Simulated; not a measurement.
A 10-atom cell of AgTaO3 (R-3c) from a materials database at its r2SCAN geometry, run in a plane-wave code at 4 levels of theory. No magnetic order and no zero-point or thermal motion.

The LDA input:
```yaml
crystal:
  lattice:
    - [2.760864542, 1.5939858866, 4.5870917229]
    - [-2.760864542, 1.5939858866, 4.5870917229]
    - [0.0, -3.187971773, 4.5870917229]
  atoms:
    - { symbol: Ta, position: [0.0, 0.0, 0.0] }
    - { symbol: Ta, position: [0.5, 0.5, 0.5] }
    - { symbol: Ag, position: [0.75, 0.75, 0.75] }
    - { symbol: Ag, position: [0.25, 0.25, 0.25] }
    - { symbol: O, position: [0.8077749095, 0.6922250905, 0.25] }
    - { symbol: O, position: [0.6922250905, 0.25, 0.8077749095] }
    - { symbol: O, position: [0.25, 0.8077749095, 0.6922250905] }
    - { symbol: O, position: [0.1922250905, 0.3077749095, 0.75] }
    - { symbol: O, position: [0.75, 0.1922250905, 0.3077749095] }
    - { symbol: O, position: [0.3077749095, 0.75, 0.1922250905] }
kpoints:
  mp_grid: { grid: [6, 6, 6] }
  band_path:
    path:
      - [0.0, 0.0, 0.0]
      - [0.5, 0.5, 0.5]
      - [0.7528320441, 0.2471679559, 0.5]
      - [0.5, -0.2471679559, 0.2471679559]
      - [0.5, 0.0, 0.0]
      - [0.373583978, -0.373583978, 0.0]
      - [0.626416022, 0.0, 0.373583978]
      - [0.5, 0.0, 0.5]
      - [0.15625, 0.15625, -0.375]
      - [0.0, 0.5, 0.5]
    npoints: 1
hamiltonian:
  xc: lda
scf:
  occupations: { method: fixed }
  n_extra_bands: 6
output:
  forces: true
  stress: true
  eigenvalues: true
  write_density: true
  write_potential: true
  elf: true
  volumetric_format: npy
```

Main results, then, where recorded, the levels near the gap in eV from the Fermi energy (columns number the bands from 0), one row a point of the path (Γ, T, H₂, H₀, L, S₀, S₂, F, (0.156, 0.156, -3/8), F):
```
Crystal: 10 atoms, lattice volume = 121.121 Å³
Symmetry: 12 space group operations
Space group: R-3c (ITA 167)
```
```
Basis set: ecut = 420 eV, 2361 PW (Γ)
Bands: 56, of which v1, the nominal top of the filled ones, is band 50 counted from 1 (49 counted from 0)
k-points: 32 of 216
Free energy (F): -37617.904317 eV
Fermi energy:    11.211801 eV
--- Forces (eV/Å), atoms counted from 1 ---
  atom   1  Ta      0.00000      0.00000      0.00000
  atom   2  Ta      0.00000      0.00000      0.00000
  atom   3  Ag      0.00000      0.00000      0.00000
  atom   4  Ag      0.00000      0.00000      0.00000
  atom   5  O       0.12720      0.00000      0.00000
  atom   6  O     -0.06360    -0.11015      0.00000
  atom   7  O     -0.06360      0.11015      0.00000
  atom   8  O     -0.12720      0.00000      0.00000
  atom   9  O       0.06360    -0.11015      0.00000
  atom  10  O       0.06360      0.11015      0.00000
--- Stress (GPa, compression-positive) ---
       -7.491802       0.000000       0.000000
        0.000000      -7.491802       0.000000
        0.000000       0.000000      -6.165079
  P = ⅓ Tr σ = -7.0496 GPa (-70.496 kbar)
```
```tsv
band_47	band_48	band_49	band_50	band_51	band_52
-0.609	-0.182	-0.182	1.994	2.061	2.061
-0.255	-0.255	-0.255	3.380	3.380	4.177
-0.392	-0.214	-0.214	3.167	3.167	4.231
-0.392	-0.214	-0.214	3.167	3.167	4.231
-0.280	-0.069	-0.069	3.391	3.391	3.979
-0.305	-0.201	-0.106	2.580	3.814	4.003
-0.305	-0.201	-0.106	2.580	3.814	4.003
-0.205	-0.094	-0.081	1.829	3.869	4.187
-0.416	-0.190	0.004	3.200	3.564	3.857
-0.205	-0.094	-0.081	1.829	3.869	4.187
```

With LDA the valence top lies at k = (0.156, 0.156, -3/8) and the conduction bottom at F, 1.82 eV higher; the smallest vertical gap, at F, is 1.91 eV.

Task: Another run on the same cell gave
```
Basis set: ecut = 420 eV, 2361 PW (Γ)
Bands: 112, of which v1, the nominal top of the filled ones, is band 100 counted from 1 (99 counted from 0)
k-points: 32 of 216
Free energy (F): -38504.926357 eV
Fermi energy:    11.640347 eV
--- Forces (eV/Å), atoms counted from 1 ---
  atom   1  Ta      0.00000      0.00000      0.00000
  atom   2  Ta      0.00000      0.00000      0.00000
  atom   3  Ag      0.00000      0.00000      0.00000
  atom   4  Ag      0.00000      0.00000      0.00000
  atom   5  O       0.08207      0.00000      0.00000
  atom   6  O     -0.04104    -0.07108      0.00000
  atom   7  O     -0.04104      0.07108      0.00000
  atom   8  O     -0.08207      0.00000      0.00000
  atom   9  O       0.04104    -0.07108      0.00000
  atom  10  O       0.04104      0.07108      0.00000
--- Stress (GPa, compression-positive) ---
        5.537979       0.000000       0.000000
        0.000000       5.537979       0.000000
        0.000000       0.000000       5.824623
  P = ⅓ Tr σ = 5.6335 GPa (56.335 kbar)
```
Which level of theory and mesh gave it?

Result: It is PBE+SOC, on 6×6×6; the blocks that differ from the first input, but for the band path:
```yaml
hamiltonian:
  xc: pbe
scf:
  occupations: { method: fixed }
  n_extra_bands: 12
magnetization:
  noncollinear: true
  spin_orbit: true
```
The PBE+SOC gap is indirect, 1.915 eV (k = (0.156, 0.156, -3/8) to F), below the direct gap of 1.923 eV at F. Least and direct gap differ so little that the kind isn't settled. The mean pressure at these positions is +5.63 GPa, compression counted positive.

r2SCAN. Against the first input these blocks differ (the band path and keys that only write files left aside):
```yaml
hamiltonian:
  xc: r2scan
```

```
Basis set: ecut = 500 eV, 3065 PW (Γ)
Bands: 56, of which v1, the nominal top of the filled ones, is band 50 counted from 1 (49 counted from 0)
k-points: 32 of 216
Free energy (F): -38514.744121 eV
Fermi energy:    11.260390 eV
--- Forces (eV/Å), atoms counted from 1 ---
  atom   1  Ta      0.00000      0.00000      0.00000
  atom   2  Ta      0.00000      0.00000      0.00000
  atom   3  Ag      0.00000      0.00000      0.00000
  atom   4  Ag      0.00000      0.00000      0.00000
  atom   5  O       0.00221      0.00000      0.00000
  atom   6  O     -0.00110    -0.00191      0.00000
  atom   7  O     -0.00110      0.00191      0.00000
  atom   8  O     -0.00221      0.00000      0.00000
  atom   9  O       0.00110    -0.00191      0.00000
  atom  10  O       0.00110      0.00191      0.00000
--- Stress (GPa, compression-positive) ---
        0.040934       0.000000       0.000000
        0.000000       0.040934       0.000000
        0.000000       0.000000       0.048512
  P = ⅓ Tr σ = 0.0435 GPa (0.435 kbar)
```
```tsv
band_47	band_48	band_49	band_50	band_51	band_52
-0.555	-0.195	-0.195	2.480	2.509	2.509
-0.269	-0.269	-0.269	3.963	3.963	4.623
-0.386	-0.208	-0.208	3.611	3.611	4.694
-0.386	-0.208	-0.208	3.611	3.611	4.694
-0.288	-0.063	-0.063	3.970	3.970	4.442
-0.299	-0.200	-0.112	3.043	4.273	4.446
-0.299	-0.200	-0.112	3.043	4.273	4.446
-0.195	-0.090	-0.085	2.314	4.338	4.630
-0.413	-0.175	0.004	3.687	4.096	4.332
-0.195	-0.090	-0.085	2.314	4.338	4.630
```

The r2SCAN gap is indirect, 2.31 eV (k = (0.156, 0.156, -3/8) to F), below the direct gap of 2.40 eV at F. The mean stress is close to zero (0.04 GPa).

HSE06. Against the first input these blocks differ (the band path and keys that only write files left aside):
```yaml
kpoints:
  mp_grid: { grid: [4, 4, 4] }
hamiltonian:
  xc: hse06
```

```
Basis set: ecut = 420 eV, 2361 PW (Γ)
Bands: 56, of which v1, the nominal top of the filled ones, is band 50 counted from 1 (49 counted from 0)
k-points: 13 of 64
Exchange kernel: α = 0.2500, screened, ω = 0.2079 Å⁻¹, Wigner–Seitz truncation, v(0) = 1046.0735 eV·Å³, q-mesh 4×4×4
hybrid outer 1: dexx = +6.020e-2 eV, tail = 1.15e-4 eV
hybrid outer 2: dexx = +3.747e-6 eV, tail = 4.40e-8 eV, Δε = 1.86e-3 eV, ΔF = 1.07e-2 eV/Å
hybrid outer 3: dexx = +2.022e-9 eV, tail = 1.33e-9 eV, Δε = 1.63e-4 eV, ΔF = 1.49e-5 eV/Å
Free energy (F): -38462.033347 eV
Fermi energy:    10.420436 eV
--- Forces (eV/Å), atoms counted from 1 ---
  atom   1  Ta      0.00000      0.00000      0.00000
  atom   2  Ta      0.00000      0.00000      0.00000
  atom   3  Ag      0.00000      0.00000      0.00000
  atom   4  Ag      0.00000      0.00000      0.00000
  atom   5  O     -0.07161      0.00000      0.00000
  atom   6  O       0.03581      0.06202      0.00000
  atom   7  O       0.03581    -0.06202      0.00000
  atom   8  O       0.07161      0.00000      0.00000
  atom   9  O     -0.03581      0.06202      0.00000
  atom  10  O     -0.03581    -0.06202      0.00000
--- Stress (GPa, compression-positive) ---
       -0.219360       0.000000       0.000000
        0.000000      -0.219360       0.000000
        0.000000       0.000000      -0.182327
  P = ⅓ Tr σ = -0.2070 GPa (-2.070 kbar)
```
```tsv
band_47	band_48	band_49	band_50	band_51	band_52
-0.498	-0.102	-0.102	3.602	3.629	3.629
-0.250	-0.250	-0.250	5.196	5.196	5.927
-0.416	-0.197	-0.197	4.817	4.817	6.003
-0.416	-0.197	-0.197	4.817	4.817	6.003
-0.270	-0.046	-0.046	5.209	5.209	5.725
-0.283	-0.177	-0.097	4.208	5.539	5.728
-0.283	-0.177	-0.097	4.208	5.539	5.728
-0.154	-0.079	-0.078	3.439	5.610	5.929
-0.415	-0.166	0.026	4.907	5.345	5.592
-0.154	-0.079	-0.078	3.439	5.610	5.929
```

The HSE06 gap is indirect, 3.41 eV (k = (0.156, 0.156, -3/8) to F), below the direct gap of 3.52 eV at F. The mean stress, -0.2 GPa, is small, and the program warns that its thresholds are loose for a hybrid's stress.

Small level splittings and stresses of the hybrids carry the error of their coarser meshes.

Totals of different functionals, or with and without spin-orbit coupling, can't be compared.

Only the levels marked +SOC include spin-orbit coupling.

The meshes of the hybrids are coarse, so their gaps aren't converged to the digits shown.

Time and hardware: 7 timed runs behind this (inputs of 10 atoms) took 7 s to 1.9 min of wall time each (median 22 s), on 2 threads of AMD EPYC 7R13 (Zen 3), plus one NVIDIA H100 GPU for 2 of the runs. Among them: LDA single point, 7 s on 2 threads; PBE band structure, 11 s on 2 threads; r2SCAN single point, 13 s on 2 threads; PBE relaxation, 22 s on 2 threads; r2SCAN relaxation, 59 s on 2 threads; HSE06 single point, 1.9 min on one NVIDIA H100 GPU, with 2 threads. The times give a sense of scale, and aren't a controlled comparison. The hosts were shared, so the times are rough. The program was a development build.
